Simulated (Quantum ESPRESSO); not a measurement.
```
F2H8NP
1.0
    4.72725     0.00000     0.00000
   -2.36363     4.09392     0.00000
    0.00000     0.00000     8.00109
H P N F
8 1 1 2
Direct
  0.54515   0.09030   0.92141
  0.49552   0.50448   0.43046
  0.90970   0.45485   0.92141
  0.49552   0.99104   0.43046
  0.54515   0.45485   0.92141
  0.00896   0.50448   0.43046
  0.33333   0.66667   0.17471
  0.66667   0.33333   0.74774
  0.33333   0.66667   0.35925
  0.66667   0.33333   0.88035
  0.33333   0.66667   0.97525
  0.66667   0.33333   0.54748
```
The cell was made here from a computed Materials Project entry: one of 2 N replaced by P, cell and atoms relaxed (PBE without dispersion, pw.x of a modified build of Quantum ESPRESSO, symmetry kept). The parent is H4NF in P6₃mc; whether this form has been observed was not checked. The swapped cell is a model, not a known phase. Stability against distortions was not tested.

A lattice sum over point charges, one formal value an element (H +1, N -3, F -1, P -3), with no Sternheimer factor, costs far less than a self-consistent run. Taken along the main axis of each site's self-consistent tensor, it gives:

```tsv
site	V along that axis, point charges (a.u.)
H1 (atoms 1, 3, 5)	-0.725
H2 (atoms 2, 4, 6)	-0.294
H3 (atom 7)	-0.306
H4 (atom 8)	-0.714
P (atom 9)	0.008
N (atom 10)	-0.024
F1 (atom 11)	0.014
F2 (atom 12)	0.045
```

How do the values of a PBE PAW density (pw.x of Quantum ESPRESSO, JTH datasets) with the all-electron reconstruction of Petrilli and co-workers compare?


```json
[
 {"site": "H1", "Vzz, PAW (a.u.)": "0.246", "PAW over point charges": "-0.3"},
 {"site": "H2", "Vzz, PAW (a.u.)": "0.106", "PAW over point charges": "-0.4"},
 {"site": "H3", "Vzz, PAW (a.u.)": "0.071", "PAW over point charges": "-0.2"},
 {"site": "H4", "Vzz, PAW (a.u.)": "0.205", "PAW over point charges": "-0.3"},
 {"site": "P", "Vzz, PAW (a.u.)": "-0.059", "PAW over point charges": "-7.8"},
 {"site": "N", "Vzz, PAW (a.u.)": "-0.090", "PAW over point charges": "3.7"},
 {"site": "F1", "Vzz, PAW (a.u.)": "0.076", "PAW over point charges": "5.4"},
 {"site": "F2", "Vzz, PAW (a.u.)": "0.291", "PAW over point charges": "6.5"}
]
```
Along that axis the sign differs on H1, H2, H3, H4, P.  Cores are frozen. Against all-electron runs on small test molecules, this scheme's |Vzz| missed by −3 to +1 % on H, under 1 % on N, −6 to +4 % (−29 % in KF) on F. P had no test against all-electron runs.
